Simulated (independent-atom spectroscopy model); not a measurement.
Model calculation of the refractive index n = 1 − δ + i β from Henke atomic scattering factors, independent atoms; the tables cover 30 eV to 30 keV.

The intended calculation: Zn₂Te₃O₈, density 5.584 g/cm³, photon energy 1253.6 eV.

**Question.** This was typed. What does the program do?

```yaml
formula: Zn2Te3O8
density: 0.5584   # g/cm3
photon_energy: 1253.6   # eV
```

**Answer.** It runs and returns δ = 5.636e-05, β = 2.300e-05. The density was typed ten times too small, and δ and β scale with it. The sound input gives δ = 5.636e-04 and β = 2.300e-04.
